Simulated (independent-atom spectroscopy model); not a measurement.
Simulated ion backscattering from a thin film (Rutherford cross sections with L'Ecuyer screening, mean atomic weights, no energy loss or resonances); ideal resolution, and atoms about as light as the ion give no peak. Conditions: 1 MeV ⁴He ions, scattering angle 170°.

Q: Which composition gives this spectrum?

```
energy (keV)  relative intensity
         253                 1.7
         857                58.5
         893               100.0
```

In this model the signal per atom, relative to the largest, is 0.00840 for the peak at 253, 0.585 for the peak at 857, 1.00 for the peak at 893.

A. PrRhC₂
B. Pr₂RhC₂
C. PrRh₃C
D. Pr₂RhC

A: A. Assignments: 253 C, 857 Rh, 893 Pr. Intensity over signal per atom gives C 1.7/0.00840 ≈ 200, Rh 58.5/0.585 ≈ 100, Pr 100.0/1.00 ≈ 100, in the ratio 2 : 1 : 1.
